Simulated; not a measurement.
Relaxed-ion elastic tensor of LaLuO₃ (cubic perovskite, Pm-3m) in GPa (Voigt order), plane-wave PAW PBEsol; density 8.15 g/cm³, 14.74 Å³ per atom.

```
 347  51.3  51.3   0.0   0.0   0.0
51.3   347  51.3   0.0   0.0   0.0
51.3  51.3   347   0.0   0.0   0.0
 0.0   0.0   0.0  49.0   0.0   0.0
 0.0   0.0   0.0   0.0  49.0   0.0
 0.0   0.0   0.0   0.0   0.0  49.0
```

Is the crystal mechanically stable?

Yes: the smallest eigenvalue of C is 49.0 GPa.

Work out the Voigt, Reuss and Hill averages.

K_V = 150, K_R = 150, K_H = 150; G_V = 88.6, G_R = 66.9, G_H = 77.8 GPa.

Give Young's modulus, Poisson's ratio, Pugh's ratio and the universal anisotropy index.

E = 9KG/(3K + G) = 199 GPa; ν = 0.28; K/G = 1.93 (ductile by the Pugh limit of 1.75); A_U = 5G_V/G_R + K_V/K_R − 6 = 1.62.

Estimate the sound speeds and the Debye temperature.

v_l = √((K + 4G/3)/ρ) = 5580 m/s, v_t = √(G/ρ) = 3090 m/s, mean 3440 m/s; Θ = (h/k)(3n/4πV)^(1/3) v_m = 418 K.

Give the Zener ratio and Young's modulus along [100], [110] and [111].

A = 2C44/(C11 − C12) = 0.33; 1/E = S11 − 2(S11 − S12 − S44/2)Γ with Γ = 0, 1/4, 1/3 gives 334, 156, 133 GPa.

A made-up cell: these elements were put on the sites of a structure type; neither database checked (COD, Materials Project) lists it. Whether it is the stable phase at ambient conditions was not checked. The cell was relaxed with PBEsol under the symmetry of its start. At this level the phase is dynamically unstable (imaginary phonons). Scalar-relativistic: spin–orbit coupling is off unless named, which matters more the heavier the elements.

Potentials: the earlier of the program's two PAW sets. The files were generated under PBE; for other functionals the program regenerates the frozen cores, and for LDA and PBEsol the local potential too.
